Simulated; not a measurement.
Crystals of one structure type (rock salt), relaxed and computed with r²SCAN (plane waves, PAW).

```
crystal  a (Å)  gap (eV)  B₀ by P(V) fit (GPa)  ΔH_f (eV/atom)
-------  -----  --------  --------------------  --------------
TiN      4.232      none                   296           -1.93
YN       4.896      0.58                   169           -1.97
ZrN      4.586      none                   262           -1.93
NbN        [?]       [?]                   [?]             [?]
```

Question: Fill in the missing entries.

Answer: 
- NbN, a (Å): 4.411
- NbN, gap (eV): none
- NbN, B₀ by P(V) fit (GPa): 323
- NbN, ΔH_f (eV/atom): -1.10

All cells were relaxed under the symmetry of their starts (and spin orders); stability against distortions was not tested throughout. Rows with no word on spin ran without spin polarisation. Spin–orbit coupling is left out wherever it is not named.

Potentials: the later of the program's two PAW sets.

Formation energies count from the lowest solids of the elements computed at the same level, not from gases.
